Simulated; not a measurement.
In DFT-PBEsol with PAW potentials, Be in the hcp (Mg type) structure (P6_3/mmc) relaxes to a = 2.255 Å, c = 3.558 Å. Be has 12 nearest neighbours from 2.20 Å (anticuboctahedral).

Electronic character: metallic (no gap).

The cell was relaxed with PBEsol under the symmetry of its start. Axis ratios of metals converge slowly with the k-mesh, so a and c are less sure than the volume.

Potentials: the earlier of the program's two PAW sets. The files were generated under PBE; for other functionals the program regenerates the frozen cores, and for LDA and PBEsol the local potential too.
